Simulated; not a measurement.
# Is this Sr2NbO2 stable against decomposition?

Computed with DFT PBE, scalar-relativistic, plane waves, PAW. Settings: cutoff 420 eV, Γ-centred meshes spaced at most about 0.3 Å⁻¹, and about 0.25 Å⁻¹ or finer for metals (2π included), Gaussian smearing. Spin is collinear in cells that carry moments; the others ran without spin or lost their moments.

Formation energies are uncorrected and refer to the elements' standard structures at the same level (O₂ as a molecule).

All energies are static (0 K, no zero-point motion). The magnetic state reached may not be the lowest.

The competitors are the elements and 22 reference phases of this chemical system (from databases or known types, among them Nb12O29, Nb2O3, Nb2O5, Nb2O7, Nb3O, Nb4O5, NbO, NbO2), relaxed at the same level; some compounds that the Crystallography Open Database lists (Sr5Nb5O16) aren't among them, so the margin is a lower bound.

The candidate was reached from: Ba2SrN2 type (P-3m1).

```yaml
crystal:
  lattice:
    - [3.61561, 0.00000, 0.00000]
    - [-1.80780, 3.13121, 0.00000]
    - [0.00000, 0.00000, 8.76994]
  atoms:
    - { symbol: Sr, position: [0.66667, 0.33333, 0.21497] }
    - { symbol: Sr, position: [0.33333, 0.66667, 0.78503] }
    - { symbol: Nb, position: [0.00000, 0.00000, 0.50000] }
    - { symbol: O, position: [0.66667, 0.33333, 0.61111] }
    - { symbol: O, position: [0.33333, 0.66667, 0.38889] }
```

The lowest competing mixture at this composition:

```
phase      space group   source  share of atoms  ΔE_f (eV/atom)
   Nb                -  element          0.2000           0.000
  SrO  Fm-3m (No. 225)      COD          0.8000          -2.719
```

Task: What are the hull's energy here, the candidate's formation energy and its margin?

Result: The hull lies at -2.175 eV/atom, the weighted sum of the last column. The candidate has -1.392 eV/atom, which is at least 0.78 eV/atom above it. The candidate matches no cell in the subsets of the Crystallography Open Database and the Materials Project at hand. A phase this far over the hull is unlikely to be made. It carries parallel moments up to 0.8 μB.
